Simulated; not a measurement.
## Does relaxation matter for the field gradients of MgV2PbO2F8?

Start: a Materials Project structure (computed, not necessarily an observed phase), taken as it stands.

Space group P-1 (No. 2); a = 5.4710, b = 6.6370, c = 7.7578 Å, α = 104.89°, β = 95.60°, γ = 113.77°.

```csv
site,Wyckoff,site symmetry,x,y,z
Mg,1b,-1,0.0000,0.0000,0.5000
V,2i,1,0.3927,0.7058,0.2924
Pb,1a,-1,0.0000,0.0000,0.0000
O,2i,1,0.2552,0.4248,0.1819
F7,2i,1,0.2862,0.8491,0.1346
F9,2i,1,0.7620,0.8679,0.2414
F11,2i,1,0.6389,0.7738,0.5196
F13,2i,1,0.1547,0.7694,0.4409
```

One atom of each set is listed.

The numbers come from a DFT calculation (PBE, plane waves and PAW, scalar-relativistic, collinear spin, 420 eV cutoff, Γ-centred 4×4×3 k-points, Fermi–Dirac smearing 0.02 eV). Start moments as typed (μB): 1 on each V, none on the rest.

The largest force at the start is 1.5 eV/Å. Relaxing the ions at fixed cell moves them by 0.260 Å at most (atom 13, F) and 0.162 Å rms. End positions:

Mg (0.0000, 0.0000, 0.5000)
V (0.3883, 0.7093, 0.2848)
Pb (0.0000, 0.0000, 0.0000)
O (0.2858, 0.4361, 0.1819)
F7 (0.2772, 0.8337, 0.1162)
F9 (0.7602, 0.8943, 0.2477)
F11 (0.6226, 0.7941, 0.5194)
F13 (0.1183, 0.7448, 0.4101)

```json
{"site": "Mg", "moved (Å)": "0.000", "first shell before": "6 F at 1.99–2.04 Å", "first shell after": "6 F at 2.01–2.03 Å", "V_zz before (10²¹ V/m²)": "1.36", "η before": "0.91"}
{"site": "V", "moved (Å)": "0.074", "first shell before": "1 O at 1.64 Å, 4 F at 1.91–2.00 Å", "first shell after": "1 O at 1.61 Å, 4 F at 1.89–2.00 Å", "V_zz before (10²¹ V/m²)": "6.36", "η before": "0.53"}
{"site": "Pb", "moved (Å)": "0.000", "first shell before": "4 F at 2.46–2.52 Å, 2 O at 2.51 Å", "first shell after": "4 F at 2.43–2.52 Å, 2 O at 2.58 Å", "V_zz before (10²¹ V/m²)": "-16.53", "η before": "0.78"}
{"site": "O", "moved (Å)": "0.153", "first shell before": "1 V at 1.64 Å", "first shell after": "1 V at 1.61 Å", "V_zz before (10²¹ V/m²)": "1.42", "η before": "0.86"}
{"site": "F7", "moved (Å)": "0.143", "first shell before": "1 V at 1.91 Å", "first shell after": "1 V at 1.89 Å, 1 Pb at 2.43 Å, angle 153°", "V_zz before (10²¹ V/m²)": "10.46", "η before": "0.18"}
{"site": "F9", "moved (Å)": "0.174", "first shell before": "1 V at 2.00 Å, 1 Mg at 2.04 Å, angle 100°; also 1 Pb at 2.52 Å", "first shell after": "1 V at 2.00 Å, 1 Mg at 2.02 Å, angle 102°; also 1 Pb at 2.52 Å", "V_zz before (10²¹ V/m²)": "7.65", "η before": "0.68"}
{"site": "F11", "moved (Å)": "0.189", "first shell before": "1 V at 1.94 Å, 1 Mg at 1.99 Å, angle 104°", "first shell after": "1 V at 1.93 Å, 1 Mg at 2.01 Å, angle 105°", "V_zz before (10²¹ V/m²)": "8.01", "η before": "0.43"}
{"site": "F13", "moved (Å)": "0.260", "first shell before": "1 V at 1.92 Å, 1 Mg at 2.01 Å, angle 138°", "first shell after": "1 V at 1.90 Å, 1 Mg at 2.03 Å, angle 136°", "V_zz before (10²¹ V/m²)": "9.65", "η before": "0.34"}
```

(1) What are V_zz and η after the relaxation?

Answers

(1) 

| site | V_zz after | η after | change of V_zz |
| --- | --- | --- | --- |
| Mg | 1.33 | 0.99 | -0.03 |
| V | 6.28 | 0.59 | -0.08 |
| Pb | -15.19 | 0.37 | +1.34 |
| O | -1.05 | 0.88 | – |
| F7 | 9.94 | 0.22 | -0.52 |
| F9 | 7.40 | 0.68 | -0.25 |
| F11 | 7.63 | 0.21 | -0.38 |
| F13 | 9.77 | 0.41 | +0.12 |

The largest change of V_zz along a kept axis is on Pb, from -16.53 to -15.19. In per cent, |V_zz| changes by -3 on Mg, -1 on V, -8 on Pb, -5 to +1 on F (all sites that start above 0.5, bar those whose gradient vanishes or changes sign or whose main axis turns by over 40°). Where |V_zz| stays above 0.1 and the axes keep their order, η moves most on Pb, from 0.78 to 0.37. On O the largest principal value lies along another axis in the second run, so the two V_zz can't be compared directly.

Spin–orbit coupling is left out, which by the program's warning shifts gradients at and beside heavy atoms such as Pb by some per cent, and by up to a factor of two. All moments are parallel here, as the start or the cell imposes; many such compounds order antiparallel, where fields and spin densities carried over to other atoms largely cancel. The magnetic order is the one that the run reached from its start moments, not necessarily the measured one.

Of two timed runs behind this (inputs of 14 atoms), the shorter needed 2.1 min of wall time and the longer 7.6 min, on one thread of Arm Neoverse V2. Launch command: `dft run input.yaml --threads 1 --pin off --max-ram 3072MiB --backend cpu --events-out ev --progress --plain --runs-dir out`. The hosts were shared with other jobs. The program was a development build.
